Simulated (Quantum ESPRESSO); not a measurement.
Rb$_{2}$TeBr$_{6}$: field gradients at the nuclei

```
CELL_PARAMETERS angstrom
      0.00000     5.42584     5.42584
      5.42584     0.00000     5.42584
      5.42584     5.42584     0.00000
ATOMIC_POSITIONS crystal
  Rb 0.75000 0.75000 0.75000
  Rb 0.25000 0.25000 0.25000
  Te 0.00000 0.00000 0.00000
  Br 0.74996 0.25004 0.74996
  Br 0.25004 0.74996 0.25004
  Br 0.74996 0.25004 0.25004
  Br 0.25004 0.74996 0.74996
  Br 0.74996 0.74996 0.25004
  Br 0.25004 0.25004 0.74996
```
Geometry: a computed entry of the Materials Project; it was not checked against measured cells. It is Rb2TeBr6 in Fm-3m; whether this form has been observed was not checked. Stability against distortions was not tested. Forces on the atoms reach 0.13 eV/Å at this level.

Principal values are ordered |Vxx| ≤ |Vyy| ≤ |Vzz|, η = (Vxx − Vyy)/Vzz, and C_Q = eQVzz/h is given by its size. Cores are frozen. Against all-electron runs on small test molecules, this scheme's |Vzz| missed by −5 % on Br.

Quadrupole moments taken as inputs (sizes, barn, from the tables of PySCF and pymatgen): ⁸⁵Rb 0.276, ⁷⁹Br 0.313.

Q: What do the calculations give at each independent site (field gradients by a PBE PAW density (pw.x of a modified build of Quantum ESPRESSO, JTH datasets) with the all-electron reconstruction of Petrilli and co-workers, 20 Ha, k-mesh 4×4×4 through Γ)?

A: 
```
site                         site symmetry  Vzz (a.u.)   η_Q  ∣C_Q∣ (MHz)
---------------------------  -------------  ----------  ----  -----------
Rb (atoms 1, 2)                       -43m           0     –     0 (⁸⁵Rb)
Te (atom 3)                           m-3m           0     –            –
Br (atoms 4, 5, 6, 7, 8, 9)            4mm       3.709  0.00   273 (⁷⁹Br)
```
